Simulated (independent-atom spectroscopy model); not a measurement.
# X-ray fluorescence of LiVP₃O₉

Material: LiVP₃O₉, density 2.926 g/cm³ (from a DFT-relaxed cell). Calculated with the Sherman equation for a thick sample under monochromatic light: primary fluorescence only, ideal detector. Only a fixed set of main lines is modelled (Kα, Kβ; from Sc Lℓ, Lη, Lα, Lβ1-4,6,15, Lγ1-3; from Gd Mα and Mβ, which are rough), and Siegbahn partners within 80 eV are merged at their weighted mean. Lines under 1 keV or 0.3 % are left out.

Conditions: 8.048 keV photons, incidence 45°, take-off 45° from the surface.

```csv
energy (keV),assignment,relative intensity,depth (μm)
2.010,"P Kα1,2",5.1,3.5
4.950,"V Kα1,2",100.0,12
5.427,"V Kβ1,3",15.5,14
```

The depth is the 1/e sampling depth of each line in this geometry.

No peak is listed for Li, O: its lines are not excited, lie outside the range or fall under the cut.
